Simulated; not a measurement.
Al2Au (fluorite or antifluorite type), relaxed and computed with several functionals (plane waves, PAW).

```json
[
 {"functional": "PBE", "a (Å)": "6.061", "ΔH_f (eV/atom)": "-0.43"},
 {"functional": "LDA", "a (Å)": "5.956", "ΔH_f (eV/atom)": "-0.50"},
 {"functional": "r²SCAN", "a (Å)": "6.010", "ΔH_f (eV/atom)": "-0.49"}
]
```

All cells were relaxed under the symmetry of their starts (and spin orders); stability against distortions was not tested throughout. Spin–orbit coupling is left out wherever it is not named.

Potentials: the later of the program's two PAW sets.

The program is a plane-wave DFT code.

Formation energies count from the lowest solids of the elements computed at the same level, not from gases.
